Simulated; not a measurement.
K₂S:
```yaml
crystal:
  lattice:
    - [0.00000, 3.70313, 3.70313]
    - [3.70313, 0.00000, 3.70313]
    - [3.70313, 3.70313, 0.00000]
  atoms:
    - { symbol: K, position: [0.25000, 0.25000, 0.25000] }
    - { symbol: K, position: [0.75000, 0.75000, 0.75000] }
    - { symbol: S, position: [0.00000, 0.00000, 0.00000] }
```

Tensor components refer to the Cartesian frame of this cell.

**Question.** Give the high-frequency dielectric tensor and the Born effective charge tensors of the independent atoms from DFPT, DFT-r²SCAN with PAW potentials.

**Answer.** 
ε∞:
```
2.91  0.00  0.00
0.00  2.91  0.00
0.00  0.00  2.91
```
Z* of atom 1 (K), rows: field, columns: displacement, in e:
```
0.97  0.00  0.00
0.00  0.97  0.00
0.00  0.00  0.97
```
Z* of atom 3 (S), rows: field, columns: displacement, in e:
```
-1.93   0.00   0.00
 0.00  -1.93   0.00
 0.00   0.00  -1.93
```

Static charges for comparison (Bader): K1 +0.78, S3 -1.56 e. Born charges measure polarisation by displacement and can exceed these by far.

Space group Fm-3m (anti-fluorite). The cell was relaxed with r²SCAN under the symmetry of its start; of distortions, only those at the zone centre were tested.

Potentials: the later of the program's two PAW sets.
